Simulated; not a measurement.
Total density of states per atom from plane-wave PAW r²SCAN+D4, in 0.25 eV bins, energy from the Fermi level:

```
E (eV) | states/eV/atom
    -7.90 | ### 0.21
    -7.65 | # 0.07
    -7.40 | ## 0.10
    -7.15 | ######## 0.50
    -6.90 | ####### 0.47
    -6.65 | ####### 0.44
    -6.40 | ############ 0.79
    -6.15 | ################## 1.14
    -5.90 | ############# 0.83
    -5.65 | ############# 0.85
    -5.40 | ################ 1.00
    -5.15 | ############ 0.78
    -4.90 | ##################### 1.31
    -4.65 | ############################## 1.90
    -4.40 | ############## 0.91
    -4.15 | ########### 0.70
    -3.90 | ########### 0.71
    -3.65 | ########## 0.63
    -3.40 | ########### 0.69
    -3.15 | ##### 0.30
    -2.90 | ######## 0.48
    -2.65 | ####### 0.42
    -2.40 | ###### 0.39
    -2.15 | ###### 0.41
    -1.90 | #### 0.26
    -1.65 | ##### 0.34
    -1.40 | #### 0.25
    -1.15 | #### 0.24
    -0.90 | ######### 0.55
    -0.65 | ######### 0.56
    -0.40 | ## 0.11
    -0.15 | ## 0.11
     0.10 | ## 0.13
     0.35 | # 0.04
     0.60 | # 0.03
     0.85 | # 0.04
     1.10 | # 0.04
     1.35 | # 0.05
     1.60 | # 0.05
     1.85 | # 0.08
     2.10 | ## 0.10
     2.35 | ## 0.14
     2.60 | ### 0.18
     2.85 | ## 0.13
     3.10 | ## 0.12
     3.35 | ## 0.12
     3.60 | ## 0.16
```

### Question
Pick the material that matches.
(A) GaInZnO4, InGaZnO4 single slab-type layer
(B) W2CH2O2, M2XT2 MXene (hcp sites)-type layer
(C) Mo2CO2, M2XT2 MXene (mixed sites)-type layer
(D) CdGaInO4, InGaZnO4 single slab-type layer

### Answer
A, GaInZnO4, InGaZnO4 single slab-type layer

Space group P3m1 (InGaZnO4 single slab-type). The layer was typed in or built on a layer type; whether it exists free-standing was not checked. Symmetry was held in the r²SCAN+D4 relaxation; whether a distortion lowers the energy is not shown. Scalar-relativistic: spin–orbit coupling is off unless named, which matters more the heavier the elements.

Potentials: the later of the program's two PAW sets.
